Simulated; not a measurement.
In r²SCAN (plane waves, PAW), NiO in the nearly rock salt structure (R-3m) relaxes to a = 2.949 Å, c = 7.194 Å. Ni has 6 nearest neighbours from 2.08 Å (octahedral); O has 6 nearest neighbours from 2.08 Å (octahedral). Against the elements it lies at -1.15 eV/atom, with no fitted shifts.

The Kohn–Sham gap is 2.39 eV (indirect). Electrons at the band edge weigh 0.97, 1.1, 1.2 mₑ (principal values). The hole mass is 0.77, 0.90, 6.8 mₑ (principal values). The magnetic state found is antiferromagnetic.

The bulk modulus is 217 GPa. The elastic constants imply a Debye temperature near 611 K. Bader charges are Ni +1.25, O -1.25 e.

The cell lies within 0.08 Å of space group Fm-3m (rock salt), so the lower symmetry may be a remainder of the relaxation or due to the spin order. Symmetry was held in the r²SCAN relaxation, as lowered by the spin order. Spin order of the final state: antiferromagnetic, chosen from 3 collinear starts compared on coarse meshes (ties went to the first, and starts can fall back to one state), not a proven ground state. Textbook magnetic order: antiferromagnetic. Other orbital occupations within this spin state were not tried. No Hubbard U is applied. The references are the lowest solids computed at this level, not always the standard phases (solids in place of the gases).

Potentials: the earlier of the program's two PAW sets. The files were generated under PBE; for other functionals the program regenerates the frozen cores, and for LDA and PBEsol the local potential too.
